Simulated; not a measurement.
MnCuAs:
```
CELL_PARAMETERS angstrom
      3.80135     0.00000     0.00000
      0.00000     3.80135     0.00000
      0.00000     0.00000     6.26503
ATOMIC_POSITIONS crystal
  Mn 0.00000 0.00000 0.16111
  Mn 0.50000 0.50000 0.83889
  Cu 0.00000 0.50000 0.50000
  Cu 0.50000 0.00000 0.50000
  As 0.00000 0.00000 0.76264
  As 0.50000 0.50000 0.23736
```
The run started spin-polarised and ended antiferromagnetic, with the two Mn moments of the cell antiparallel.

Relaxed with r²SCAN. Special points in fractions of this cell's reciprocal vectors: Γ (0.000, 0.000, 0.000); X (0.000, 0.500, 0.000); M (0.500, 0.500, 0.000); Z (0.000, 0.000, 0.500); R (0.000, 0.500, 0.500); A (0.500, 0.500, 0.500).

List the band energies nearest the Fermi level at these points for the unnamed program at the r²SCAN level (PAW).

In eV from the Fermi level; about four levels below and three above (degenerate sets whole), none deeper than 8.9 eV; points with the same levels are listed once.

```
k                            below                above
---  -----------------------------  -------------------
Γ ↑        -1.74 -0.39 -0.39 -0.39  0.42 0.69 1.31 1.31
X ↑        -3.51 -2.86 -2.15 -2.03       0.07 0.56 0.89
M ↑        -2.80 -2.66 -2.66 -0.23       0.34 0.34 0.57
Z ↑  -2.39 -2.39 -0.99 -0.99 -0.39  0.69 1.59 1.67 1.67
R ↑        -3.56 -2.36 -1.69 -1.20       0.06 0.63 0.64
A ↑        -3.17 -3.00 -2.49 -2.49       0.87 0.87 1.14
```

Space group P4/nmm. The first step of the workflow began from a Materials Project structure, measured or hypothetical; the Crystallography Open Database copy checked does not list it. Whether it is the stable phase at ambient conditions was not checked. The cell was relaxed with r²SCAN under the symmetry of its start, as lowered by the spin order; its stability against distortions is not shown here. Magnetic state: antiferromagnetic, chosen from 3 collinear starts compared on coarse meshes (ties went to the first, and starts can fall back to one state), not a proven ground state. Other orbital occupations within this spin state were not tried. For itinerant 3d metals, meta-GGAs of the SCAN family and hybrids are commonly reported to give too large moments. Point labels and valley counts follow the cell and symmetry of the run, lower than the named group. Spin–orbit coupling is left out wherever it is not named.

Potentials: the later of the program's two PAW sets.
